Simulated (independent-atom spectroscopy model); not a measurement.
BaNaH₃Pd: calculated X-ray and electron spectroscopy data

Density 4.667 g/cm³ (from a cell in the Crystallography Open Database); formula mass 270 g/mol; mass fractions Ba 50.9 %, Na 8.5 %, H 1.1 %, Pd 39.4 %.

**Photoelectron survey.** Peak areas are calculated for a homogeneous solid (computed cross sections, dipole angular factors, TPP-2M paths, tabulated binding energies of the elements, no chemical shifts). The TPP-2M gap parameter is set to 0, which shortens the paths if the solid is an insulator. Listed are full shells bound by more than 14 eV, with kinetic energy above 150 eV and area above 1 % of the strongest (a doublet is listed only if both partners pass the cuts on binding and kinetic energy, and then whole if its stronger partner passes 1 %); Auger lines and the 2s levels of N, O and F are left out, and shallow levels are bands in real solids.

Conditions: photon energy 1486.7 eV, 60° between source and analyser.

| binding energy (eV) | assignment | relative intensity |
| --- | --- | --- |
| 14.8 | Ba 5p3/2 | 2.9 |
| 17.0 | Ba 5p1/2 | 1.4 |
| 30.3 | Ba 5s | 1.5 |
| 30.5 | Na 2p | 1.3 |
| 50.9 | Pd 4p3/2 | 8.7 |
| 55.7 | Pd 4p1/2 | 4.5 |
| 63.5 | Na 2s | 3.0 |
| 87.1 | Pd 4s | 4.2 |
| 89.9 | Ba 4d5/2 | 23.2 |
| 92.6 | Ba 4d3/2 | 16.1 |
| 178.6 | Ba 4p3/2 | 17.7 |
| 192.0 | Ba 4p1/2 | 8.6 |
| 253.5 | Ba 4s | 7.2 |
| 335.2 | Pd 3d5/2 | 53.8 |
| 340.5 | Pd 3d3/2 | 37.1 |
| 532.3 | Pd 3p3/2 | 39.4 |
| 559.9 | Pd 3p1/2 | 19.3 |
| 671.6 | Pd 3s | 13.4 |
| 780.5 | Ba 3d5/2 | 100.0 |
| 795.7 | Ba 3d3/2 | 68.0 |
| 1063.0 | Ba 3p3/2 | 33.1 |
| 1070.8 | Na 1s | 24.7 |
| 1137.0 | Ba 3p1/2 | 13.3 |
| 1293.0 | Ba 3s | 6.9 |

**Electron-excited X-ray lines.** Calculated thin-foil intensities (RBEB ionisation, xraylib yields and rates) for an ideal detector. Only a fixed set of main lines is modelled (Kα, Kβ; from Sc Lℓ, Lη, Lα, Lβ1-4,6,15, Lγ1-3; from Gd Mα and Mβ, which are rough), and Siegbahn partners within 80 eV are merged at their weighted mean. Lines under 0.5 % are left out.

Conditions: 80 keV beam, spectrum up to 10 keV.

```tsv
energy (keV)	assignment	relative intensity
1.041	Na Kα1,2	72.7
2.503	Pd Lℓ	3.7
2.660	Pd Lη	1.1
2.838	Pd Lα1,2	100.0
2.990	Pd Lβ1	37.0
3.062	Pd Lβ3,4	8.5
3.087	Pd Lβ6	0.69
3.172	Pd Lβ2,15	8.1
3.329	Pd Lγ1	3.1
3.553	Pd Lγ2,3	1.5
3.954	Ba Lℓ	3.2
4.331	Ba Lη	1.0
4.465	Ba Lα1,2	83.7
4.827	Ba Lβ1	36.9
4.897	Ba Lβ3,4	14.5
4.994	Ba Lβ6	0.73
5.157	Ba Lβ2,15	13.2
5.531	Ba Lγ1	6.0
5.804	Ba Lγ2,3	3.3
```

**Photon attenuation.** Mixture-rule values, computed from tabulated elemental coefficients (Elam et al. 2002): photoabsorption, coherent and incoherent scattering.

```tsv
hν (keV)	μ/ρ (cm²/g)	half-value layer (mm)	photo (%)	coherent (%)	incoherent (%)
14.7	49.97	0.0297	96.5	3.3	0.2
17.48	31.36	0.0474	95.4	4.3	0.3
59.54	6.620	0.224	94.8	3.4	1.8
80	3.015	0.493	91.5	4.6	3.9
100	1.677	0.885	87.5	5.6	6.9
150	0.6146	2.42	75.0	7.4	17.5
356	0.1340	11.1	30.5	6.8	62.8
443	0.1065	13.9	21.6	5.6	72.8
500	0.09563	15.5	17.7	4.9	77.4
661.7	0.07716	19.2	11.2	3.5	85.3
```
